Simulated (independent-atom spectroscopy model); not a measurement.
# CaAl₂Ge₂: calculated X-ray and electron spectroscopy data

Density 3.665 g/cm³ (from a cell in the Crystallography Open Database); formula mass 239 g/mol; mass fractions Ca 16.8 %, Al 22.6 %, Ge 60.7 %.

**Photoelectron survey.** Peak areas are calculated for a homogeneous solid (computed cross sections, dipole angular factors, TPP-2M paths, tabulated binding energies of the elements, no chemical shifts). The TPP-2M gap parameter is set to 0, which shortens the paths if the solid is an insulator. At this photon energy non-dipole terms are ignored and TPP-2M is extrapolated. Listed are full shells bound by more than 14 eV, with kinetic energy above 150 eV and area above 1 % of the strongest (a doublet is listed only if both partners pass the cuts on binding and kinetic energy, and then whole if its stronger partner passes 1 %); Auger lines and the 2s levels of N, O and F are left out, and shallow levels are bands in real solids.

Conditions: photon energy 9251.7 eV, 54.7° between source and analyser.

```
binding energy (eV)  assignment  relative intensity
               44.3       Ca 3s                 1.5
              117.8       Al 2s                 3.9
              120.8    Ge 3p3/2                 9.0
              124.9    Ge 3p1/2                 5.0
              180.1       Ge 3s                16.6
              346.2    Ca 2p3/2                 2.4
              349.7    Ca 2p1/2                 1.3
              438.4       Ca 2s                10.9
             1217.0    Ge 2p3/2                59.8
             1248.1    Ge 2p1/2                33.0
             1414.6       Ge 2s                97.1
             1559.0       Al 1s                53.8
             4038.5       Ca 1s               100.0
```

**Photon attenuation.** Calculated by the mixture rule from the Elam, Ravel and Sieber tables (narrow beam).

```csv
hν (keV),μ/ρ (cm²/g),half-value layer (mm),photo (%),coherent (%),incoherent (%)
2.66,1101,0.00172,99.7,0.3,0.0
5,294.7,0.00642,99.2,0.8,0.0
6.01,179.3,0.0105,98.8,1.2,0.0
15,62.33,0.0303,98.6,1.2,0.2
30,9.347,0.202,95.5,3.1,1.4
59.54,1.429,1.32,84.0,6.6,9.4
80,0.6836,2.77,72.4,8.3,19.3
100,0.4184,4.52,60.2,9.1,30.7
300,0.1109,17.1,8.4,4.3,87.2
689,0.07143,26.5,1.5,1.3,97.2
```

**Core-loss edges.** Simulated for a thin specimen: atoms × partial cross section (first Born approximation, Dirac-Hartree-Slater continuum), single scattering, no white lines or giant resonances. Listed are K, p, d and f edges from 35 to 3200 eV; where a pair is split by more than 0.35 of the window only the lower edge is given, and overlap of windows is ignored.

Conditions: 100 keV beam, collection semi-angle 20 mrad, window 100 eV.

```tsv
edge (eV)	assignment	relative intensity	cross section (b)
72	Al L2,3	100.0	189000
121	Ge M2,3	9.9	18600
346	Ca L2,3	4.7	17600
1217	Ge L2,3	0.47	889
1559	Al K	0.075	142
```

**Electron mean free paths.** Calculated: TPP-2M for λ, Dirac partial waves of free atoms for elastic scattering, and the effective attenuation length L = λ(1 − 0.738 ω), ω being the single-scattering albedo. The TPP-2M gap parameter is set to 0, which shortens the paths if the solid is an insulator. Both formulas are extrapolated above 2 keV.

TPP-2M valence count per formula unit: 16; free-electron plasmon energy 14.3 eV.

| energy (eV) | inelastic λ (nm) | elastic (nm) | transport (nm) | albedo | attenuation length (nm) |
| --- | --- | --- | --- | --- | --- |
| 206 | 0.791 | 0.525 | 1.63 | 0.327 | 0.600 |
| 474 | 1.38 | 0.827 | 3.67 | 0.273 | 1.10 |
| 500 | 1.43 | 0.852 | 3.88 | 0.270 | 1.15 |
| 700 | 1.83 | 1.04 | 5.81 | 0.240 | 1.51 |
| 1000 | 2.41 | 1.30 | 9.21 | 0.207 | 2.04 |
| 1400 | 3.13 | 1.62 | 14.6 | 0.176 | 2.72 |
| 3000 | 5.79 | 2.71 | 44.5 | 0.115 | 5.30 |
| 8000 | 13.2 | 5.60 | 210 | 0.059 | 12.6 |
